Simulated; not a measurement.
Mg$_{2}$Si (antifluorite type, space group Fm-3m)

```
CELL_PARAMETERS angstrom
      0.00000     3.18221     3.18221
      3.18221     0.00000     3.18221
      3.18221     3.18221     0.00000
ATOMIC_POSITIONS crystal
  Si 0.00000 0.00000 0.00000
  Mg 0.25000 0.25000 0.25000
  Mg 0.75000 0.75000 0.75000
```

Level of theory: PBE (plane waves to 420 eV, PAW, scalar-relativistic). Harmonic phonons by density-functional perturbation theory on a 10×10×10 k mesh, in cm⁻¹; i marks imaginary ones, q is in fractions of the reciprocal vectors of the cell shown, and the three acoustic modes at Γ are left out. The non-analytic (LO-TO) term is not included, so polar modes at Γ have their transverse values. The program warned that its band solver left a few bands short of their tolerance. Mg2Si was relaxed with its symmetry unable to fall. The PAW data are the program's earlier set.

**Question.** Does any mode at Γ, L = (0.5, 0.0, 0.0), X = (0.5, 0.5, 0.0) come out imaginary?

**Answer.** No imaginary mode at these points (lowest 115 cm⁻¹ at L = (0.5, 0.0, 0.0)); other wave vectors were not tested.

**Question.** Predict the phonon wavenumbers at Γ, L = (0.5, 0.0, 0.0), X = (0.5, 0.5, 0.0).

**Answer.** 
```json
[
 {"q": "Γ", "wavenumbers (cm⁻¹)": "255 (×3), 273 (×3)"},
 {"q": "L = (0.5, 0.0, 0.0)", "wavenumbers (cm⁻¹)": "115 (×2), 200, 220 (×2), 278 (×2), 280, 285"},
 {"q": "X = (0.5, 0.5, 0.0)", "wavenumbers (cm⁻¹)": "151, 156 (×2), 169 (×2), 271, 293 (×2), 329"}
]
```
